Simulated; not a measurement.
An unnamed-code run. Input:

Unnamed-code input:
```yaml
crystal:
  lattice:
    - [4.2305261291, 0.0, 0.0]
    - [0.0, 4.2305261291, 0.0]
    - [0.0, 0.0, 4.2305261291]
  atoms:
    - { symbol: La, position: [0.0, 0.0, 0.0] }
    - { symbol: Pd, position: [0.5, 0.0, 0.5] }
    - { symbol: Pd, position: [0.0, 0.5, 0.5] }
    - { symbol: Pd, position: [0.5, 0.5, 0.0] }
kpoints:
  mp_grid: { grid: [20, 20, 20] }
hamiltonian:
  xc: pbe
  pseudopotentials: { kind: paw }
scf:
  occupations: { method: fermi_dirac, width: 0.1 }
elastic: { mode: relaxed_ion, stencil: two_point, amplitude: 0.005, f_tol: 0.0005 }
```

Output (shortened):

```
Pseudopotentials: kind: paw
Pseudopotential: La, paw, valence charge 11
Pseudopotential: Pd, paw, valence charge 18
Functional definition: PBE
Crystal: 4 atoms, lattice volume = 75.715 Å³
Basis set: ecut = 420 eV, 1419 PW (Γ), exchange–correlation on 60×60×60 points (8 copies of the dense FFT grid, shifted against one another)
Bands: 39, of which v1, the nominal top of the filled ones, is band 33 counted from 1 (32 counted from 0)
Symmetry: 48 space group operations
Space group: Pm-3m (ITA 221), of the structure as read, at distance tolerance 4.2e-5 Å
k-points: 286 of 8000
Initial wavefunctions: pseudopotential atomic-orbital guess
Eigensolver: davidson
Functional: x = pbe(κ = 0.804, μ = 0.2195149727645171), c = pbe(β = 0.06672455060314922)
all-band conjugate gradients solve this SCF's bands
the search or the solves at the SCF's close seem to have found levels that the self-consistency loop had missed (the run counts 1) …
SCF 1 converged in 11 iterations: F = -27171.848228 eV  dr2 = 1.41e-14
density extrapolation: transplant  |δρ|_rms = 6.251e-2 e/Å³  SAD shift = 9.460e-3 e/Å³
Crystal: 4 atoms, lattice volume = 75.337 Å³
Symmetry: 16 space group operations
k-points: 726 of 8000
Initial density: handed on by an earlier stage of this run
Initial wavefunctions: those handed on with the density
SCF 2 converged in 11 iterations: F = -27171.847177 eV  dr2 = 3.40e-14
density extrapolation: first-order (α = -2.000)  |δρ|_rms = 6.251e-2 e/Å³  SAD shift = 9.388e-3 e/Å³
Crystal: 4 atoms, lattice volume = 76.094 Å³
Basis set: ecut = 420 eV, 1483 PW (Γ), exchange–correlation on 60×60×60 points (8 copies of the dense FFT grid, shifted against one another)
SCF 3 converged in 9 iterations: F = -27171.847360 eV  dr2 = 1.02e-14
density extrapolation: transplant  |δρ|_rms = 6.251e-2 e/Å³  SAD shift = 5.370e-3 e/Å³
Crystal: 4 atoms, lattice volume = 75.715 Å³
Basis set: ecut = 420 eV, 1449 PW (Γ), exchange–correlation on 60×60×60 points (8 copies of the dense FFT grid, shifted against one another)
Symmetry: 8 space group operations
k-points: 1221 of 8000
SCF 4 converged in 10 iterations: F = -27171.847942 eV  dr2 = 2.01e-14
density extrapolation: first-order (α = -2.000)  |δρ|_rms = 6.251e-2 e/Å³  SAD shift = 5.370e-3 e/Å³
Crystal: 4 atoms, lattice volume = 75.715 Å³
SCF 5 converged in 8 iterations: F = -27171.847942 eV  dr2 = 3.70e-14
SCF converged after 11 iterations
Free energy (F): -27171.848228 eV
Harris-Foulkes:  -27171.848228 eV  (|F-HF|=7.28e-12)
Internal energy: -27171.814153 eV  (E = F + TS)
E sigma→0 (E₀):  -27171.831191 eV
Entropy (-TS):   -0.034075 eV (-8.519 meV/atom)
Fermi energy:    16.802979 eV
--- Per-component energies (eV) ---
  E_band       = -543.416334
  E_kinetic    = 1741.634157
  E_local      = -6731.375954  (includes V_loc(G=0)·N_el)
  E_nonlocal   = 748.055972
  E_hartree    = 2770.070458
  E_xc         = -647.250036
  E_vxc        = -784.829262  (∫ρ·V_xc dr)
  E_paw        = -16670.158401  (= ΣΔE_a)
  E_vpaw       = -1057.042883  (= ΣTr[D̂ρ^β])
  E_aug_tail   = 0.000723  (compensation charges beyond the density's cutoff)
  E_ewald      = -8382.791073
  E_smearing   = -0.034075  (= −TS)
  E_closure    = 0.000000  (closes the sum)
  Σ components = -27171.848228   (vs F -27171.848228, Δ=0.00e0)
--- Forces (eV/Å), atoms counted from 1 ---
  atom   1  La     0.00000000     0.00000000     0.00000000
  atom   2  Pd     0.00000000     0.00000000     0.00000000
  atom   3  Pd     0.00000000     0.00000000     0.00000000
  atom   4  Pd     0.00000000     0.00000000     0.00000000
  max |Σ_I F_I| component: 0.0 eV/Å
--- Stress (GPa, compression-positive) ---
        0.034309       0.000000       0.000000
        0.000000       0.034309       0.000000
        0.000000       0.000000       0.034309
  P = ⅓ Tr σ = 0.0343 GPa (0.343 kbar)
  The stress holds the Pulay correction. Without it, at fixed plane waves, as pw.x and ABINIT print it: P = -0.0041 GPa
  The stress includes an estimate of the error left by incomplete SCF convergence (largest component  0.0000 GPa; it does not cover the PAW one-centre terms).
--- Band table (eV; the first three rows and the last of 286) ---
  k-point 0: bands = ["-67.1448", "-67.1278", "-67.1278", "-32.9605", "-32.9605", "-32.9605", "-32.9277", "-32.9277", "-32.9277", "-32.7541", "-32.7541", "-32.7541", "-14.8882", "1.3405", "1.3405", "1.3405", "11.3751", "12.1320", "12.1320", "12.6766", …
  k-point 1: bands = ["-67.1447", "-67.1279", "-67.1278", "-32.9603", "-32.9603", "-32.9602", "-32.9278", "-32.9278", "-32.9278", "-32.7545", "-32.7543", "-32.7543", "-14.8874", "1.3284", "1.3394", "1.3394", "11.4076", "12.1503", "12.1560", "12.6854", …
  k-point 2: bands = ["-67.1444", "-67.1282", "-67.1278", "-32.9594", "-32.9594", "-32.9593", "-32.9281", "-32.9281", "-32.9278", "-32.7557", "-32.7548", "-32.7548", "-14.8853", "1.2937", "1.3361", "1.3361", "11.5026", "12.2048", "12.2267", "12.7115", …
  k-point 285: bands = ["-67.1334", "-67.1334", "-67.1334", "-32.9851", "-32.9851", "-32.9851", "-32.8884", "-32.8884", "-32.8884", "-32.8642", "-32.7248", "-32.7248", "-14.8371", "1.1037", "1.1037", "1.1037", "12.3592", "12.3592", "12.3592", "13.1777", …
  band table: 39 of 39 bands, residual norms ≤ 1.0e-3 eV
--- Elastic constants: 2 strain directions × 2 members + reference (group order 48) ---
  dense FFT box of the reference and of every strained cell: 30×30×30
  strains applied: 11, 23; error gains: componentwise 1.00 (the most a stress slope's error grows in a printed constant), spectral 1.73 (1 for all six strains …
  C = ∂σ_k/∂η_j (tension-positive GPa; Voigt order 11 22 33 23 13 12):
       162.527     81.947     81.947      0.000      0.000      0.000
        81.947    162.527     81.947      0.000      0.000      0.000
        81.947     81.947    162.527      0.000      0.000      0.000
         0.000      0.000      0.000     48.357      0.000      0.000
         0.000      0.000      0.000      0.000     48.357      0.000
         0.000      0.000      0.000      0.000      0.000     48.357
  reference stress σ⁰ (GPa):     -0.034     -0.034     -0.034      0.000      0.000      0.000
  moduli (Voigt/Reuss/Hill, GPa): K = 108.81/108.81/108.81   G = 45.13/44.77/44.95   E = 118.53   ν = 0.318
  mechanically stable: yes (min eigenvalue of sym C = 48.36 GPa)
  strain η (Voigt 11):  stress-route row diagonal C_11 = 162.53 GPa, energy-path curvature d²(F+E_count+ΔE)/dδ²/Ω₀ = 162.55 GPa
         δ    σ_11 (GPa)             F (eV)   n_scf  n_hpsi   n_pw
    -5.000e-3      -0.8583      -27171.8471770      11  656496   1492   relax 0 steps, max|allowed force component| 0.0 eV/Å
     5.000e-3       0.7670      -27171.8473596       9  542359   1504   relax 0 steps, max|allowed force component| 0.0 eV/Å
  strain η (Voigt 23):  stress-route row diagonal C_44 = 48.36 GPa, energy-path curvature d²(F+E_count+ΔE)/dδ²/Ω₀ = 48.40 GPa
         δ    σ_23 (GPa)             F (eV)   n_scf  n_hpsi   n_pw
    -5.000e-3      -0.2418      -27171.8479424      10  1029014   1495   relax 0 steps, max|allowed force component| 0.0 eV/Å
     5.000e-3       0.2418      -27171.8479424       8  828236   1495   relax 0 steps, max|allowed force component| 0.0 eV/Å
```

Cost: about 21 core-minutes (a rough figure) on shared cores.

The workflow started from a Materials Project entry (that database holds measured and hypothetical structures alike); the Crystallography Open Database files this formula in space group No. 221, but the cells were not matched. Whether it is the stable phase at ambient conditions was not checked. The PBE relaxation kept the symmetry of its start; of distortions, only those at the zone centre were tested. The run is not spin-polarised. As this level gives no gap, shear constants depend on the k-mesh and smearing (Fermi–Dirac, 0.1 eV here). Scalar-relativistic: spin–orbit coupling is off unless named, which matters more the heavier the elements.

Potentials: the later of the program's two PAW sets.

The unnamed code is a plane-wave DFT program.
